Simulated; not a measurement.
**Computed properties of TiAl₃**

TiAl$_{3}$:
```cif
data_Al3Ti
_chemical_formula_sum 'Ti1 Al3'
_space_group_name_H-M_alt 'P 1'
_space_group_IT_number 1
_cell_length_a 3.95517
_cell_length_b 3.95517
_cell_length_c 3.95517
_cell_angle_alpha 90.000
_cell_angle_beta 90.000
_cell_angle_gamma 90.000
loop_
_space_group_symop_operation_xyz
  'x, y, z'
loop_
_atom_site_label
_atom_site_type_symbol
_atom_site_fract_x
_atom_site_fract_y
_atom_site_fract_z
_atom_site_occupancy
Ti1 Ti 0.00000 0.00000 0.00000 1
Al1 Al 0.50000 0.50000 0.00000 1
Al2 Al 0.00000 0.50000 0.50000 1
Al3 Al 0.50000 0.00000 0.50000 1
```

Space group Pm-3m (No. 221), Cu3Au type; conventional cell a = 3.955 Å, b = 3.955 Å, c = 3.955 Å, α = 90.00°, β = 90.00°, γ = 90.00°.

Method: r²SCAN (plane waves, PAW). Structure relaxed to zero pressure with the same functional. Other levels are named where they apply.

Cell and energy:

| Quantity | Result |
|---|---|
| Volume per atom | 15.47 Å³ |
| Density | 3.46 g/cm³ |
| Formation energy from the elements (no fitted shifts) | -0.41 eV/atom |

Electronic structure:

| Quantity | Value |
|---|---|
| Electronic character | metallic (no gap) |
| Density of states at the Fermi level | 0.55 states/eV per atom (mean over ±0.08 eV) |

Mechanics:

| Quantity | Value |
|---|---|
| Bulk modulus (Birch–Murnaghan fit) | 1160 kbar |
| Pressure derivative B′ | 4.0 |
| Elastic constants (relaxed ions, GPa) | C11 = 208, C12 = 70.0, C44 = 87.8 |
| Mechanical stability | stable (all eigenvalues of C positive) |
| Hill bulk and shear moduli | 116 and 79.7 GPa |
| Young's modulus | 195 GPa |
| Poisson's ratio | 0.22 |
| Debye temperature from the elastic constants | 635 K |

Phonons:

| Property | Value |
|---|---|
| Highest zone-centre frequency | 361 cm⁻¹ |
| Zone-centre stability | no imaginary mode at Γ |

Charges:

| Property | Value |
|---|---|
| Bader charges | Ti +0.87, Al -0.29 e |

The workflow started from a Materials Project entry (that database holds measured and hypothetical structures alike); the Crystallography Open Database copy checked does not list it. With Ti and Al taken as one species the cell has the higher symmetry Fm-3m, so it may be an ordered model of a mixed-site phase. Whether it is the stable phase at ambient conditions was not checked. The r²SCAN relaxation kept the symmetry of its start. No spin polarisation was allowed. As this level gives no gap, shear constants depend on the k-mesh and smearing (Fermi–Dirac, 0.1 eV here). As this level gives no gap, phonon frequencies hold no LO–TO term and depend on the k-mesh and smearing (Fermi–Dirac, 0.1 eV here). The references are the lowest solids computed at this level, not always the standard phases.

Potentials: the earlier of the program's two PAW sets. The files were generated under PBE; for other functionals the program regenerates the frozen cores, and for LDA and PBEsol the local potential too.
